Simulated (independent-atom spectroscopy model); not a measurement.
**Cs₅Hg₁₉: photoelectron survey**

Material: Cs₅Hg₁₉, density 9.144 g/cm³ (from a DFT-relaxed cell). Peak areas are calculated for a homogeneous solid (computed cross sections, dipole angular factors, TPP-2M paths, tabulated binding energies of the elements, no chemical shifts). The TPP-2M gap parameter is set to 0, which shortens the paths if the solid is an insulator. Listed are full shells bound by more than 14 eV, with kinetic energy above 150 eV and area above 1 % of the strongest (a doublet is listed only if both partners pass the cuts on binding and kinetic energy, and then whole if its stronger partner passes 1 %); Auger lines and the 2s levels of N, O and F are left out, and shallow levels are bands in real solids.

Input settings:

```yaml
task: "xps"
elements: ["Cs", "Hg"]
counts: [5, 19]
density: 9.144   # g/cm^3
photon_energy: 1486.7   # eV
source_analyser_angle: 54.7   # deg
valence_electrons: 233
tpp_gap_parameter: 0.0   # eV
```

Conditions: photon energy 1486.7 eV, 54.7° between source and analyser.

| binding energy (eV) | assignment | relative intensity |
| --- | --- | --- |
| 64.5 | Hg 5p3/2 | 11.4 |
| 77.5 | Cs 4d5/2 | 7.9 |
| 79.8 | Cs 4d3/2 | 5.5 |
| 83.1 | Hg 5p1/2 | 4.7 |
| 99.9 | Hg 4f7/2 | 100.0 |
| 104.0 | Hg 4f5/2 | 78.5 |
| 127.0 | Hg 5s | 4.7 |
| 161.3 | Cs 4p3/2 | 6.2 |
| 172.4 | Cs 4p1/2 | 3.0 |
| 232.3 | Cs 4s | 2.5 |
| 358.8 | Hg 4d5/2 | 99.6 |
| 378.2 | Hg 4d3/2 | 67.2 |
| 576.6 | Hg 4p3/2 | 42.7 |
| 680.2 | Hg 4p1/2 | 13.7 |
| 726.6 | Cs 3d5/2 | 37.7 |
| 740.5 | Cs 3d3/2 | 25.7 |
| 802.2 | Hg 4s | 11.2 |
| 1003.0 | Cs 3p3/2 | 13.7 |
| 1071.0 | Cs 3p1/2 | 5.8 |
| 1211.0 | Cs 3s | 3.1 |

**Question.** How do the shares of the listed intensity compare with the atomic fractions?

**Answer.** Hg: 79.6 % of the intensity, 79.2 % of the atoms; Cs: 20.4 % of the intensity, 20.8 % of the atoms. Subshell cross sections and mean free paths differ from peak to peak.
